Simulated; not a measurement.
A run. Input:

Input:
```yaml
crystal:
  lattice:
    - [4.2003953059, 0.0, 0.0]
    - [0.0, 5.5085405189, 0.0]
    - [0.0, 0.0, 30.0]
  periodic: [true, true, false]
  atoms:
    - { symbol: Te, position: [0.0, 0.0, 0.5] }
    - { symbol: Te, position: [0.5, 0.3415281223, 0.5349389208] }
    - { symbol: Te, position: [0.5, 0.6584718777, 0.4650610792] }
kpoints:
  mp_grid: { grid: [8, 6, 1] }
hamiltonian:
  xc: r2scan
  dispersion: d4
  pseudopotentials: { kind: paw }
scf:
  occupations: { method: gaussian, width: 0.005 }
relax:
  f_tol: 0.005
  max_steps: 150
output:
  eigenvalues: true
  stress: true
  write_potential: true
  volumetric_format: []
```

Output (shortened):

```
WARN output.stress: scf.convergence.dr2_threshold = 2.5e-8 eV (the default of a walk held to its f_tol) is looser than the 3e-10 eV advised for a printed …
Pseudopotential: Te, paw, valence charge 16
Functional definition: r2SCAN
Crystal: 3 atoms, lattice volume = 694.141 Å³
Basis set: ecut = 500 eV, 17687 PW (Γ), exchange–correlation on 128×180×900 points (64 copies of the dense FFT grid, shifted against one another)
Bands: 29, of which v1, the nominal top of the filled ones, is band 24 counted from 1 (23 counted from 0)
Symmetry: 4 space group operations
Space group: P2/m (ITA 10), of the structure as read, at distance tolerance 8.9e-5 Å
k-points: 20 of 48
SCF iter   1: F=—  HF=-20984.382129 eV  |F-HF|=—  |Δ(HF+E_count)|=         —  Δρ=1.34e-3  dr2=1.58e-2  dr2_τ=3.59e-3  ethr=1.77e-3  ⟨swp⟩=18.9  Hψ=4461  notcnv=0
preconditioner: auto → Resta (q_TF=auto, 1.748 Å⁻¹)
SCF iter   2: F=—  HF=-20984.395516 eV  |F-HF|=—  |Δ(HF+E_count)|=   1.34e-2  Δρ=6.49e-4  dr2=2.41e-3  dr2_τ=4.80e-5  ethr=3.30e-5  ⟨swp⟩=6.2  Hψ=1731  notcnv=0  defer=20
SCF iter   3: F=—  HF=-20984.397897 eV  |F-HF|=—  |Δ(HF+E_count)|=   2.38e-3  Δρ=2.30e-4  dr2=3.31e-4  dr2_τ=1.72e-5  ethr=5.03e-6  ⟨swp⟩=5.1  Hψ=1267  notcnv=0  defer=20
SCF iter   4: F=—  HF=-20984.398134 eV  |F-HF|=—  |Δ(HF+E_count)|=   2.36e-4  Δρ=6.98e-5  dr2=2.48e-5  dr2_τ=6.82e-7  ethr=6.89e-7  ⟨swp⟩=5.5  Hψ=1343  notcnv=0  defer=20
SCF iter   5: F=—  HF=-20984.398193 eV  |F-HF|=—  |Δ(HF+E_count)|=   5.94e-5  Δρ=2.06e-5  dr2=8.52e-6  dr2_τ=6.85e-8  ethr=5.18e-8  ⟨swp⟩=3.9  Hψ=1325  notcnv=0  defer=20
SCF iter   6: F=-20984.398192 eV  HF=-20984.398192 eV  |F-HF|=6.44e-7  |Δ(HF+E_count)|=   1.22e-6  Δρ=6.49e-6  dr2=4.06e-7  dr2_τ=7.95e-9  ethr=1.30e-9  ⟨swp⟩=25.6  Hψ=6237  notcnv=0
SCF 1 converged in 6 iterations: F = -20984.398192 eV  dr2 = 4.06e-7
relax step   1: F+E_penalty+E_count = -20984.39819232 eV  Δ(F+E_penalty+E_count) = +0.000e0 eV  max|allowed force component| = 1.164e-1 eV/Å  Δτ_max = 0.0000 Å  (6 SCF iters, dr2 threshold 6.25e-7 eV, accepted)
Crystal: 3 atoms, lattice volume = 694.141 Å³
iter 1 solved again at ethr=4.37e-6 eV; its pass at ethr=3.10e-3 eV (dr2=2.10e-3 eV) is discarded
SCF iter   1: F=—  HF=-20984.391646 eV  |F-HF|=—  |Δ(HF+E_count)|=         —  Δρ=4.97e-4  dr2=2.31e-3  dr2_τ=1.80e-2  ethr=4.37e-6  ⟨swp⟩=5.2  Hψ=2389  notcnv=0  defer=20
preconditioner: auto → Resta (q_TF=auto, 1.748 Å⁻¹)
SCF iter   2: F=—  HF=-20984.396775 eV  |F-HF|=—  |Δ(HF+E_count)|=   5.13e-3  Δρ=2.88e-4  dr2=5.77e-4  dr2_τ=7.09e-6  ethr=4.37e-6  ⟨swp⟩=6.6  Hψ=1327  notcnv=0  defer=20
SCF iter   3: F=—  HF=-20984.396811 eV  |F-HF|=—  |Δ(HF+E_count)|=   3.58e-5  Δρ=1.35e-4  dr2=9.43e-5  dr2_τ=1.91e-6  ethr=1.20e-6  ⟨swp⟩=3.6  Hψ=979  notcnv=0  defer=20
SCF iter   4: F=—  HF=-20984.396842 eV  |F-HF|=—  |Δ(HF+E_count)|=   3.12e-5  Δρ=3.31e-5  dr2=6.70e-6  dr2_τ=1.53e-7  ethr=1.96e-7  ⟨swp⟩=3.5  Hψ=1279  notcnv=0  defer=20
SCF iter   5: F=-20984.396846 eV  HF=-20984.396846 eV  |F-HF|=1.95e-7  |Δ(HF+E_count)|=   3.78e-6  Δρ=7.10e-6  dr2=4.50e-7  dr2_τ=1.78e-8  ethr=1.76e-9  ⟨swp⟩=22.9  Hψ=5898  notcnv=0
SCF 2 converged in 5 iterations: F = -20984.396846 eV  dr2 = 4.50e-7
relax step   2: F+E_penalty+E_count = -20984.39684596 eV  Δ(F+E_penalty+E_count) = +1.346e-3 eV  max|allowed force component| = 1.609e-1 eV/Å  Δτ_max = 0.0327 Å  (5 SCF iters, dr2 threshold 8.47e-7 eV, rejected (line search))
Crystal: 3 atoms, lattice volume = 694.141 Å³
SCF iter   1: F=—  HF=-20984.395035 eV  |F-HF|=—  |Δ(HF+E_count)|=         —  Δρ=2.82e-4  dr2=6.96e-4  dr2_τ=5.97e-3  ethr=1.59e-5  ⟨swp⟩=6.5  Hψ=1776  notcnv=0  defer=20
preconditioner: auto → Resta (q_TF=auto, 1.748 Å⁻¹)
SCF iter   2: F=—  HF=-20984.399645 eV  |F-HF|=—  |Δ(HF+E_count)|=   4.61e-3  Δρ=1.60e-4  dr2=1.65e-4  dr2_τ=2.12e-6  ethr=1.45e-6  ⟨swp⟩=6.7  Hψ=1750  notcnv=0  defer=20
SCF iter   3: F=—  HF=-20984.399664 eV  |F-HF|=—  |Δ(HF+E_count)|=   1.93e-5  Δρ=7.14e-5  dr2=2.83e-5  dr2_τ=5.29e-7  ethr=3.43e-7  ⟨swp⟩=2.6  Hψ=820  notcnv=0  defer=20
SCF iter   4: F=—  HF=-20984.399649 eV  |F-HF|=—  |Δ(HF+E_count)|=   1.51e-5  Δρ=1.53e-5  dr2=1.83e-6  dr2_τ=4.09e-8  ethr=5.89e-8  ⟨swp⟩=3.8  Hψ=1222  notcnv=0  defer=20
SCF iter   5: F=—  HF=-20984.399649 eV  |F-HF|=—  |Δ(HF+E_count)|=   8.15e-7  Δρ=4.02e-6  dr2=1.43e-7  dr2_τ=4.50e-9  ethr=3.82e-9  ⟨swp⟩=3.8  Hψ=1241  notcnv=0  defer=20
SCF iter   6: F=-20984.399650 eV  HF=-20984.399650 eV  |F-HF|=1.24e-8  |Δ(HF+E_count)|=   7.75e-8  Δρ=1.43e-6  dr2=1.57e-8  dr2_τ=5.84e-10  ethr=2.08e-10  ⟨swp⟩=23.7  Hψ=5104  notcnv=0
SCF 3 converged in 6 iterations: F = -20984.399650 eV  dr2 = 1.57e-8
relax step   3: F+E_penalty+E_count = -20984.39964954 eV  Δ(F+E_penalty+E_count) = -1.457e-3 eV  max|allowed force component| = 2.233e-3 eV/Å  Δτ_max = 0.0139 Å  (6 SCF iters, accepted)
Crystal: 3 atoms, lattice volume = 694.141 Å³
iter 1 solved again at ethr=3.27e-11 eV; its pass at ethr=3.10e-3 eV (dr2=1.57e-8 eV) is discarded
SCF iter   1: F=—  HF=-20984.399650 eV  |F-HF|=—  |Δ(HF+E_count)|=         —  Δρ=1.43e-6  dr2=1.57e-8  dr2_τ=5.84e-10  ethr=3.27e-11  ⟨swp⟩=1.0  Hψ=2667  notcnv=0
preconditioner: auto → Resta (q_TF=auto, 1.748 Å⁻¹)
SCF iter   2: F=-20984.399650 eV  HF=-20984.399650 eV  |F-HF|=6.56e-9  |Δ(HF+E_count)|=   1.13e-8  Δρ=7.03e-7  dr2=3.40e-9  dr2_τ=8.46e-11  ethr=3.27e-11  ⟨swp⟩=11.8  Hψ=4026  notcnv=0
SCF 4 converged in 2 iterations: F = -20984.399650 eV  dr2 = 3.40e-9
WARN: The output density's exchange-correlation potential varies sharply where the density is thin …
the relaxation is at rest under the 4 symmetry operations that the run kept from its start: a minimum is not shown …
SCF converged after 2 iterations
Free energy (F): -20984.399650 eV
Harris-Foulkes:  -20984.399650 eV  (|F-HF|=6.56e-9)
Internal energy: -20984.399650 eV  (E = F + TS)
E sigma→0 (E₀):  -20984.399650 eV
Fermi energy:    -4.186054 eV
--- Per-component energies (eV) ---
  E_band       = -1462.921532
  E_kinetic    = 538.638713
  E_local      = -61349.227773  (includes V_loc(G=0)·N_el)
  E_nonlocal   = -931.429159
  E_hartree    = 30882.251563
  E_xc         = -343.640948
  E_vxc        = -333.236216  (∫ρ·V_xc dr)
  E_paw        = -14058.765308  (= ΣΔE_a)
  E_vpaw       = -1173.310396  (= ΣTr[D̂ρ^β])
  E_aug_tail   = -0.000117  (compensation charges beyond the density's cutoff)
  E_vtau       = 21.136149  (kinetic-family band-sum trace: ∫τ·v_τ [+ j·A + Jᵃ·Aᵃ] dr)
  E_ewald      = 24277.140794
  E_disp       = -0.221980  (pairwise vdW)
  E_core_change = 0.854566  (= ΣΔE_core)
  E_smearing   =  0.000000  (= −TS)
  E_closure    =  0.000000  (closes the sum)
  Σ components = -20984.399650   (vs F -20984.399650, Δ=0.00e0)
  [band-id]    e_kinetic+e_local+e_nonlocal+2·e_hartree+e_vxc+e_vpaw+e_augmentation_tail+e_vtau = -1462.925674   (vs E_band -1462.921532, Δ=-4.14e-3)
--- Forces (eV/Å), atoms counted from 1 ---
  atom   1  Te     0.00000000     0.00000000     0.00000000
  atom   2  Te     0.00000000     0.00029156    -0.00222354
  atom   3  Te     0.00000000    -0.00029156     0.00222354
  max |Σ_I F_I| component: 0.0 eV/Å
--- 2D stress c σ (N/m, compression-positive) ---
        0.073996       0.000000       0.000000
        0.000000       0.147285       0.000000
        0.000000       0.000000       0.000000
  P = ½ c Tr σ = 0.1106 N/m
--- Band table (eV; the first three rows and the last of 20) ---
  k-point 0: bands = ["-42.8009", "-42.7989", "-42.7894", "-42.6800", "-42.6750", "-42.6272", "-42.6250", "-42.6223", "-42.5100", "-42.5059", "-42.5024", "-42.5022", "-42.4992", "-42.4926", "-42.4058", "-18.4276", "-15.3250", "-14.7584", "-8.5503", "-8.3732", …
  k-point 1: bands = ["-42.8009", "-42.7984", "-42.7896", "-42.6795", "-42.6751", "-42.6277", "-42.6258", "-42.6220", "-42.5098", "-42.5073", "-42.5041", "-42.5007", "-42.4985", "-42.4920", "-42.4055", "-18.3147", "-15.9406", "-14.2283", "-8.6492", "-8.3186", …
  k-point 2: bands = ["-42.8008", "-42.7973", "-42.7899", "-42.6786", "-42.6753", "-42.6286", "-42.6273", "-42.6215", "-42.5092", "-42.5092", "-42.5057", "-42.4997", "-42.4978", "-42.4908", "-42.4049", "-17.9815", "-16.7417", "-13.6964", "-9.0739", "-7.7621", …
  k-point 19: bands = ["-42.8252", "-42.7861", "-42.7574", "-42.6805", "-42.6748", "-42.6314", "-42.6246", "-42.6211", "-42.5232", "-42.5068", "-42.5063", "-42.5054", "-42.5014", "-42.4948", "-42.3945", "-17.0530", "-15.9898", "-15.2305", "-10.0956", …
--- Relaxed structure (3 steps of the walk, 2 accepted, 0 SCFs on fresh bases) ---
  F+E_penalty+E_count = -20984.39964954 eV   max|allowed force component| = 2.233e-3 eV/Å
  cell:  # Å, volume = 694.1414 Å³
    - [4.2003953059, 0.0, 0.0]
    - [0.0, 5.5085405189, 0.0]
    - [0.0, 0.0, 30.0]
  atoms:
    - { symbol: Te, position: [0.0, 0.0, 0.5] }
    - { symbol: Te, position: [0.49999999999999994, 0.34279292048226784, 0.535340206356138] }
    - { symbol: Te, position: [0.49999999999999994, 0.6572070795177322, 0.46465979364386195] }
```

Cost: roughly 4 core-minutes on shared cores.

This run is a variant of the relaxed cell: strain +0 % along x, -1 % along y, atoms relaxed.

The layer was typed in or built on a layer type; whether it exists free-standing was not checked. The strained cell keeps its size and symmetry.

Potentials: the later of the program's two PAW sets.

The program is a plane-wave DFT code.
